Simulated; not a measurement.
## Data sheet: V (DFT)

V:
```
CELL_PARAMETERS angstrom
      0.00000     2.68079     2.68079
      2.68079     0.00000     2.68079
      2.68079     2.68079     0.00000
ATOMIC_POSITIONS crystal
  V  0.00000 0.00000 0.00000
  V  0.25000 0.25000 0.25000
```
Starting moments (μB, in the order of the atoms V V): 1.8 1.8.

Space group Fd-3m (No. 227), diamond; conventional cell a = b = c = 5.362 Å, α = β = γ = 90.00°.

Method: plane-wave PAW PBEsol. Structure relaxed to zero pressure with the same functional. Other levels are named where they apply.

Cell and energy:

| Quantity | Value |
|---|---|
| Volume per atom | 19.27 Å³ |
| Density | 4.39 g/cm³ |

Electronic structure:

| Quantity | Value |
|---|---|
| Electronic character | metallic (no gap) |
| Density of states at the Fermi level | 1.7 states/eV per atom (mean over ±0.08 eV) |

Magnetism:

| Quantity | Result |
|---|---|
| Magnetic order | ferromagnetic |
| Net moment | 1.81 μB per atom |

The start of the workflow was typed in or built on a structure type; neither database checked (COD, Materials Project) lists it. It is not the phase usual at ambient conditions (space group No. 229). The cell was relaxed with PBEsol under the symmetry of its start; whether a distortion lowers the energy is not shown. Spin order of the final state: ferromagnetic, chosen from 4 collinear starts compared on coarse meshes (ties went to the first, and starts can fall back to one state), not a proven ground state.

Potentials: the later of the program's two PAW sets.
